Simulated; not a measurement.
Ta2NTe2:
```yaml
crystal:
  lattice:
    - [3.45220, 0.00000, 0.00000]
    - [-1.72610, 2.98969, 0.00000]
    - [0.00000, 0.00000, 39.00000]
  atoms:
    - { symbol: Te, position: [0.33333, 0.66667, 0.42130] }
    - { symbol: Ta, position: [0.66667, 0.33333, 0.47331] }
    - { symbol: N, position: [0.00000, 0.00000, 0.50000] }
    - { symbol: Ta, position: [0.33333, 0.66667, 0.52669] }
    - { symbol: Te, position: [0.66667, 0.33333, 0.57870] }
```
The layer is periodic in x and y and isolated along z.

Relaxed with PBE.

Q: Tabulate the total density of states from plane-wave PAW PBE.

A: States/eV per cell of 5 atoms, means over 0.25 eV bins, energy of the bin centre from the Fermi level.

```tsv
E (eV)	total
-7.85	1.39
-7.60	2.81
-7.35	3.17
-7.10	1.29
-6.85	1.84
-6.60	4.50
-6.35	3.10
-6.10	1.22
-5.85	4.46
-5.60	0.96
-5.35	1.10
-5.10	3.58
-4.85	2.97
-4.60	1.54
-4.35	1.67
-4.10	2.73
-3.85	3.48
-3.60	3.26
-3.35	5.32
-3.10	5.96
-2.85	4.15
-2.60	1.67
-2.35	1.67
-2.10	1.84
-1.85	3.51
-1.60	3.40
-1.35	2.23
-1.10	1.57
-0.85	2.29
-0.60	1.24
-0.35	2.03
-0.10	1.68
0.15	1.98
0.40	2.15
0.65	3.68
0.90	4.05
1.15	1.45
1.40	2.86
1.65	3.40
1.90	5.07
2.15	4.91
2.40	4.98
2.65	5.68
2.90	4.40
3.15	5.71
3.40	2.90
3.65	5.22
```

Space group P-3m1 (M2XT2 MXene (fcc sites)-type). The layer was typed in or built on a layer type; whether it exists free-standing was not checked. Symmetry was held in the PBE relaxation; its stability against distortions is not shown here. The workflow began spin-polarised and lost its moments. Scalar-relativistic: spin–orbit coupling is off unless named, which matters more the heavier the elements.

Potentials: the later of the program's two PAW sets.
